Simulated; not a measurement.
B$_{2}$O$_{3}$ in space group P3_121 (No. 152; B on 6c, O on 6c, O on 3a) at seven volumes, the unnamed program at the r²SCAN level (PAW), shape and atoms relaxed at each. One row is withheld.

```csv
V (Å³/atom),P (GPa),gap on the k-mesh (eV)
8.320,5.77,7.53
8.594,3.38,7.49
8.868,?,?
9.143,0.00,7.36
9.417,-1.12,7.29
9.691,-1.96,7.22
9.965,-2.55,7.16
```

Fit the shown pressures and predict the withheld one.

Third-order Birch–Murnaghan: P = (3/2)B₀(x^(7/2) − x^(5/2))[1 + (3/4)(B′ − 4)(x − 1)] with x = (V₀/V)^(2/3). Least squares on the six rows gives V₀ = 9.144 Å³/atom, B₀ = 42.47 GPa, B′ = 7.98. At V = 8.868, x = 1.0206 and P = 1.47 GPa. The run itself gave 1.47 GPa.

Do the same for the gap.

A parabola in y = ln(V/V₀) gives E_g = 7.36 + (-2.1)y + (-3)y² eV; at y = -0.0306 that is 7.42 eV. The run gave 7.42 eV.

The first step of the workflow began from a Materials Project structure, measured or hypothetical; the Crystallography Open Database files this formula in space group No. 152, but the cells were not matched. Its standing as an ambient phase is unchecked. The cell was relaxed with r²SCAN under the symmetry of its start; its stability against distortions is not shown here.

Potentials: the later of the program's two PAW sets.
